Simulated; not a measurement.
In plane-wave PAW PBE, InGaP₂ in the trigonal phase (R3m; In on 3a, Ga on 3a, P on 3a, P on 3a) relaxes to a = 4.053 Å, c = 19.934 Å. In has 4 nearest neighbours from 2.53 Å (tetrahedral); Ga has 4 nearest neighbours from 2.38 Å (tetrahedral); P on 3a has 4 nearest neighbours from 2.38 Å (tetrahedral); P on 3a has 4 nearest neighbours from 2.45 Å (tetrahedral). Against the elements it lies at -0.30 eV/atom, with no fitted shifts.

It is gapped at this level: 0.53 eV (direct). The valence maximum lies at Γ and the conduction minimum at Γ. The screened hybrid HSE06 puts the gap at 1.32 eV. Gap from PBE with spin–orbit coupling: 0.50 eV. Electrons at the band edge weigh 0.057, 0.057, 0.083 mₑ (principal values).

The bulk modulus is 65.5 GPa. The relaxed-ion elastic constants in GPa are C11 = 121, C12 = 38.9, C13 = 33.7, C14 = -10.7, C33 = 138, C44 = 34.4. The elastic constants imply a Debye temperature near 343 K. Without the LO–TO term the highest mode at Γ lies at 339 cm^-1. Bader charges are In +0.87, Ga +0.84, P -0.88 to -0.83 e.

The workflow started from a Materials Project entry (that database holds measured and hypothetical structures alike); the Crystallography Open Database copy checked does not list it. With In and Ga taken as one species the cell has the higher symmetry F-43m, so it may be an ordered model of a mixed-site phase. Its standing as an ambient phase is unchecked. The cell was relaxed with PBE under the symmetry of its start; its stability against distortions is not shown here. The references are the lowest solids computed at this level, not always the standard phases. Scalar-relativistic: spin–orbit coupling is off unless named, which matters more the heavier the elements.

Potentials: the later of the program's two PAW sets.
